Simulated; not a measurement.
TiSi (CsCl type), relaxed and computed with several functionals (plane waves, PAW).

```
functional       a (Å)  ΔH_f (eV/atom)  B₀ by P(V) fit (GPa)
----------  ----------  --------------  --------------------
PBE              3.113           -0.27                   126
r²SCAN      (withheld)      (withheld)            (withheld)
LDA              3.052           -0.35                   143
```

Question: Fill in the missing entries.

Answer: 
- r²SCAN, a (Å): 3.099
- r²SCAN, ΔH_f (eV/atom): -0.22
- r²SCAN, B₀ by P(V) fit (GPa): 133

Constructed cells (a structure type filled with these elements, in neither database checked): TiSi, CsCl type. Unstable at this level: TiSi, CsCl type with r²SCAN; TiSi, CsCl type with LDA. All cells were relaxed under the symmetry of their starts (and spin orders); stability against distortions was not tested throughout. Rows with no word on spin ran without spin polarisation.

Potentials: the later of the program's two PAW sets.

The program is a plane-wave DFT code.

Formation energies count from the lowest solids of the elements computed at the same level, not from gases.
